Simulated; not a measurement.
Nb$_{2}$OSTe:
```
CELL_PARAMETERS angstrom
      4.08969     0.00000     0.00000
      0.00000     4.08969     0.00000
      0.00000     0.00000    34.00000
ATOMIC_POSITIONS crystal
  O  0.00000 0.00000 0.47768
  Nb 0.50000 0.00000 0.49381
  Nb 0.00000 0.50000 0.49381
  Te 0.50000 0.50000 0.55340
  S  0.50000 0.50000 0.44660
```
The layer is periodic in x and y and isolated along z.

Relaxed with PBE.

### Question
All from DFT-PBE with PAW potentials, unless another level is named. Give the electronic character.

### Answer
metallic.

### Question
And the gap with spin–orbit coupling?

### Answer
none.

### Question
Predict the work function.

### Answer
4.19 eV on the upper (Te) side, 5.15 eV on the lower (S) side of the layer.

Space group P4mm (V2Se2O-type). The layer was typed in or built on a layer type; whether it exists free-standing was not checked. Symmetry was held in the PBE relaxation; its stability against distortions is not shown here. The workflow began spin-polarised and lost its moments. Scalar-relativistic: spin–orbit coupling is off unless named, which matters more the heavier the elements.

Potentials: the later of the program's two PAW sets.
